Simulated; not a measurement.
According to plane-wave PAW PBE+D3(BJ), TeW in the hexagonal phase (P6_3/m; W on 6h, Te on 6h) relaxes to a = 8.903 Å, c = 4.518 Å. Against the elements it lies at 0.055 eV/atom, with no fitted shifts.

Electronic character: metallic (no gap).

An equation-of-state fit gives a bulk modulus of 33.3 GPa.

The start of the workflow was typed in or built on a structure type; neither database checked (COD, Materials Project) lists it. Whether it is the stable phase at ambient conditions was not checked. The PBE+D3(BJ) relaxation kept the symmetry of its start; whether a distortion lowers the energy is not shown. No spin polarisation was allowed. The references are the lowest solids computed at this level, not always the standard phases. Spin–orbit coupling is left out wherever it is not named.

Potentials: the earlier of the program's two PAW sets.
